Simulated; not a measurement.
Data sheet: K2Sn2O3 (DFT)

K2Sn2O3:
```
CELL_PARAMETERS angstrom
     -4.18014     4.18014     4.18014
      4.18014    -4.18014     4.18014
      4.18014     4.18014    -4.18014
ATOMIC_POSITIONS crystal
  K  0.01835 0.50000 0.00000
  K  0.00000 0.01835 0.50000
  K  0.48165 0.48165 0.48165
  K  0.50000 0.00000 0.01835
  Sn 0.01020 0.01020 0.01020
  Sn 0.50000 0.00000 0.48980
  Sn 0.48980 0.50000 0.00000
  Sn 0.00000 0.48980 0.50000
  O  0.98330 0.25000 0.23330
  O  0.51670 0.75000 0.26670
  O  0.23330 0.98330 0.25000
  O  0.26670 0.51670 0.75000
  O  0.25000 0.23330 0.98330
  O  0.75000 0.26670 0.51670
```

Space group I2_13 (No. 199); conventional cell a = b = c = 8.3603 Å, α = β = γ = 90.00°.

Method: r²SCAN (plane waves, PAW). The cell and atoms are relaxed at this level. Other levels are named where they apply.

**Cell and energy**

- Volume per atom = 20.87 Å³
- Density = 4.13 g/cm³
- Formation energy from the elements (no fitted shifts) = -1.57 eV/atom

**Electronic structure**

- Band gap: 1.50 eV (indirect)
- Valence-band maximum: at H
- Conduction-band minimum: on the Γ–H line, 84 % of the way from Γ (6 equivalent valleys)
- Smallest direct gap on the standard path: 1.54 eV
- Electron effective mass: 0.48, 0.54, 1.8 mₑ (principal values)
- Hole effective mass: 0.25 mₑ (isotropic)
- HSE06 gap on the r²SCAN cell: 1.86 eV
- Gap with spin–orbit coupling: 1.39 eV

**Mechanics**

- Bulk modulus (Birch–Murnaghan fit): 26.1 GPa
- Pressure derivative B′: 5.6

**Charges**

* **Bader charges**: K +0.82, Sn +1.25, O -1.38 e

The workflow started from a Materials Project entry (that database holds measured and hypothetical structures alike); the Crystallography Open Database copy checked does not list it. COD files the formula under space group No. 166. Its standing as an ambient phase is unchecked. Symmetry was held in the r²SCAN relaxation; its stability against distortions is not shown here. The references are the lowest solids computed at this level, not always the standard phases (solids in place of the gases). Scalar-relativistic: spin–orbit coupling is off unless named, which matters more the heavier the elements.

Potentials: the earlier of the program's two PAW sets.
